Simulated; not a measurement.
In the unnamed program at the LDA level (PAW), BaTiO₃ in the trigonal phase (R3m; Ba on 3a, Ti on 3a, O on 9b) relaxes to a = 5.576 Å, c = 6.842 Å. Ba has 12 nearest neighbours from 2.74 Å (cuboctahedral); Ti has 6 nearest neighbours from 1.89 Å (octahedral). Its formation energy from the elements is -321 kJ/mol of atoms, with no fitted shifts.

It is gapped at this level: 2.15 eV (indirect). The valence maximum lies at T and the conduction minimum at Γ. The hole mass is 1.2, 1.2, 2.2 mₑ (principal values).

The bulk modulus is 150 GPa. The relaxed-ion elastic constants in GPa are C11 = 299, C12 = 95.2, C13 = 59.2, C14 = -43.0, C33 = 292, C44 = 53.5. The elastic constants imply a Debye temperature near 480 K. Perturbation theory gives ε∞ = 6.36 (xx = yy), 6.05 (zz). Letting the ions move raises it to ε0 = 108 (xx = yy), 54.1 (zz). Born charges are Ba +2.80, Ti +6.66, O -3.15 e. Without the LO–TO term the highest mode at Γ lies at 511 cm⁻¹.

This is a known low-temperature phase of the composition, computed here at zero pressure and temperature. The cell was relaxed with LDA under the symmetry of its start; its stability against distortions is not shown here. No spin polarisation was allowed. The references are the lowest solids computed at this level, not always the standard phases (solids in place of the gases). Spin–orbit coupling is left out wherever it is not named.

Potentials: the earlier of the program's two PAW sets. The files were generated under PBE; for other functionals the program regenerates the frozen cores, and for LDA and PBEsol the local potential too.
